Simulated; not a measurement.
Rb2NaInCl6 in space group Fm-3m (No. 225; Rb on 8c, Na on 4b, In on 4a, Cl on 24e) at seven volumes, r²SCAN in a plane-wave PAW code, the cubic cell held fixed and the atoms relaxed at each. One row is withheld.

```json
[
 {"V (Å³/atom)": "25.891", "P (GPa)": "2.87", "gap on the k-mesh (eV)": "4.05"},
 {"V (Å³/atom)": "26.744", "P (GPa)": "1.72", "gap on the k-mesh (eV)": "3.96"},
 {"V (Å³/atom)": "27.598", "P (GPa)": "0.77", "gap on the k-mesh (eV)": "3.88"},
 {"V (Å³/atom)": "28.451", "P (GPa)": "-0.01", "gap on the k-mesh (eV)": "3.80"},
 {"V (Å³/atom)": "29.305", "P (GPa)": "-0.64", "gap on the k-mesh (eV)": "3.74"},
 {"V (Å³/atom)": "30.159", "P (GPa)": "-1.16", "gap on the k-mesh (eV)": "3.68"},
 {"V (Å³/atom)": "31.012", "P (GPa)": "?", "gap on the k-mesh (eV)": "?"}
]
```

### Question
Fit the shown pressures and predict the withheld one.

### Answer
P = (3/2)B₀(x^(7/2) − x^(5/2))[1 + (3/4)(B′ − 4)(x − 1)] with x = (V₀/V)^(2/3). Least squares on the six rows gives V₀ = 28.444 Å³/atom, B₀ = 23.4 GPa, B′ = 5.67. At V = 31.012, x = 0.9440 and P = -1.58 GPa. The run itself gave -1.59 GPa.

### Question
Do the same for the gap.

### Answer
A parabola in y = ln(V/V₀) gives E_g = 3.80 + (-2.3)y + (3)y² eV; at y = 0.0864 that is 3.63 eV. The run gave 3.63 eV.

The first step of the workflow began from a Materials Project structure, measured or hypothetical; the Crystallography Open Database copy checked does not list it. Whether it is the stable phase at ambient conditions was not checked. The cell was relaxed with r²SCAN under the symmetry of its start; whether a distortion lowers the energy is not shown. Scalar-relativistic: spin–orbit coupling is off unless named, which matters more the heavier the elements.

Potentials: the later of the program's two PAW sets.
